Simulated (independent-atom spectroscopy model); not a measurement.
BaGaBO₃F₂: microprobe k-ratios

Material: BaGaBO₃F₂, density 4.825 g/cm³ (from a DFT-relaxed cell). Simulated microprobe data: single-scattering Monte Carlo (8000 tracks, Dirac elastic cross sections, Joy-Luo stopping), k-ratios against notional pure-element standards, absorption on the way out, no fluorescence or Coster-Kronig feeding. H to Be give no line. Absorption of lines under 1 keV comes from tables that are poor there, so their k-ratios are uncertain by tens of per cent; lines near an edge of the matrix are ill-defined too.

Beam 15 keV at normal incidence, take-off angle 40°.

```tsv
line	mass share (%)	k-ratio	k / mass fraction	escaping fraction	mean depth (nm)
Ba Lα	45.2	0.386	0.85	0.95	310
Ga Lα	22.9	0.105	0.46	0.33	390
B Kα	3.6	0.0139	0.39	0.09	420
O Kα	15.8	0.114	0.72	0.38	400
F Kα	12.5	0.0729	0.58	0.37	400
```

Run: 0.77 s of CPU time on 1 thread of Intel(R) Xeon(R) Processor @ 2.60GHz (shared host), peak memory 0.87 GiB. The time includes the standards where they had not yet been cached.
